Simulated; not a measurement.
TiPt$_{3}$: stiffness from a series of strains

```
CELL_PARAMETERS angstrom
3.89700 0.00000 0.00000
0.00000 3.89700 0.00000
0.00000 0.00000 3.89700
ATOMIC_POSITIONS crystal
Ti 0.00000 0.00000 0.00000
Pt 0.00000 0.50000 0.50000
Pt 0.50000 0.00000 0.50000
Pt 0.50000 0.50000 0.00000
```

Atoms are numbered in the order listed.

Conventional cell: a = 3.897 Å, b = 3.897 Å, c = 3.897 Å, α = 90.00°, β = 90.00°, γ = 90.00°. Ti (atom 1) is surrounded by 12 Pt at 2.76 Å. Around Pt (atom 2) lie 4 Ti at 2.76 Å and 8 Pt at 2.76 Å.

The cell is COD entry 1539263, as deposited and not checked against the literature; nothing was relaxed. It is an old determination, and later ones may differ.

No spin–orbit coupling, which matters for the heavy atoms here.

All numbers below come from an electronic-structure code, DFT, PBEsol, all-electron LAPW, scalar-relativistic.

The runs use a Γ-centred 9×9×9 k mesh, Fermi–Dirac smearing of 0.05 eV, basis error target 0.5 meV/atom, no spin polarisation.

The strain is applied along the Cartesian axes of the cell as listed (the other components stay zero). Fractional coordinates are held (clamped ions).

σ is the change of stress from the unstrained cell, whose pressure is 0.50 GPa (positive in compression); in σ tension is positive, so slopes are stress–strain coefficients at that pressure. In a metal the k mesh adds noise.

Only quantities that a quadratic follows smoothly over the whole series are listed; rougher ones are left out.

| εzz | σzz (GPa) | σxx (GPa) |
| --- | --- | --- |
| -0.0200 | -8.22 | -4.52 |
| 0.0000 | 0.00 | 0.00 |
| 0.0100 | 3.77 | 2.00 |
| 0.0200 | 7.36 | 3.81 |

Fit the series and read off the stiffness at zero strain.

Least-squares fits y = p0 + p1 x + p2 x² to the rows give σzz (GPa): p1 = 389, p2 = -1100; σxx (GPa): p1 = 208, p2 = -890. So C11 = 389 GPa and C12 = 208 GPa, which gives B = (C11 + 2 C12)/3 = 268 GPa.

One run, at εzz = -0.0100, is withheld. Predict its row.

The fits give -4.01, -2.17; the run gave -3.98, -2.18.

Run times: 5 timed runs behind this (inputs of 4 atoms) took 75 s to 5 min of wall time each (median 4.9 min), on one thread of Arm Neoverse V1 or Intel Xeon 6975P-C (Granite Rapids). Launch command: `dft run input.yaml --threads 1 --pin off --max-ram 4096MiB --backend cpu --events-out ev --progress --plain --runs-dir out`. The hosts were shared, so the times are rough. The program was a development build.
